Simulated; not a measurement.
One crystal and one scan (energy over volume and axial ratio) at two levels, PBE (plane waves to 420 eV, PAW, scalar-relativistic) and PBEsol (plane waves to 420 eV, PAW, scalar-relativistic), each from its own relaxed cell and on its own mesh. The cell shown is that of PBE.

hypothetical Ni (simple cubic)

```xyz
1
Lattice="2.3298 0.0000 0.0000 0.0000 2.3298 0.0000 0.0000 0.0000 2.3298" Properties=species:S:1:pos:R:3 pbc="T T T"
Ni     0.0000     0.0000     0.0000
```

Two coordinates are scanned: the volume, and the ratio of the stretch along z (the conventional c axis) to the stretch across it. Atoms keep their fractional coordinates.

E stands for the smeared free energy. Ni was placed on the given prototype; in this space group it isn't among the measured cells at hand, so it is a hypothetical phase, unless it forms under other conditions; the measured ambient cells at hand have space group No. 225. Ni was relaxed with its symmetry unable to fall. Relaxed Ni ends ferromagnetic. The magnetic order is the one the run started from; other orders were not tried. (PBE) Relaxed Ni ends ferromagnetic. (PBEsol) Relaxed Ni ends ferromagnetic. With partly filled bands, the response to shear is sensitive to the k mesh, so small differences along c/a are uncertain. Percentages come from the unrounded values. Both scans cover V/V₀ from 0.960 to 1.040 and (c/a)/(c/a)₀ from 0.880 to 1.120.

```json
[
 {"quantity": "Lattice constant a (Å)", "PBE": "2.330", "PBEsol": "2.289", "PBE − PBEsol": "+0.041 (+1.8 %)"},
 {"quantity": "Magnetic moment of the relaxed cell (μB/cell)", "PBE": "0.57", "PBEsol": "0.52", "PBE − PBEsol": "+0.05 (+10 %)"},
 {"quantity": "Shear modulus C′ = (C11 − C12)/2 (fit, atoms clamped) (GPa)", "PBE": "157", "PBEsol": "186", "PBE − PBEsol": "-29 (-16 %)"}
]
```

PBE gives the higher value for: lattice constant a; magnetic moment of the relaxed cell. PBE gives the lower value for: shear modulus C′.

(A scan under strain: stresses follow from slopes of the energy per volume, elastic moduli from its curvatures.)
